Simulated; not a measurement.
GaN (zinc blende, F-43m) at seven volumes, LDA in a plane-wave PAW code, scaled uniformly. One row is withheld.

```csv
V (Å³/atom),P (GPa),gap on the k-mesh (eV)
10.060,?,?
10.392,14.33,2.36
10.723,6.59,2.15
11.055,0.00,1.96
11.387,-5.60,1.76
11.718,-10.37,1.58
12.050,-14.42,1.40
```

Task: Fit the shown pressures and predict the withheld one.

Result: P = (3/2)B₀(x^(7/2) − x^(5/2))[1 + (3/4)(B′ − 4)(x − 1)] with x = (V₀/V)^(2/3). Least squares on the six rows gives V₀ = 11.055 Å³/atom, B₀ = 202 GPa, B′ = 4.40. At V = 10.060, x = 1.0649 and P = 23.46 GPa. The run itself gave 23.42 GPa.

Task: Do the same for the gap.

Result: A parabola in y = ln(V/V₀) gives E_g = 1.95 + (-6.5)y + (1)y² eV; at y = -0.0943 that is 2.57 eV. The run gave 2.57 eV.

Symmetry was held in the LDA relaxation; phonons on a q-mesh show no instability. Spin–orbit coupling is left out wherever it is not named.

Potentials: the later of the program's two PAW sets.
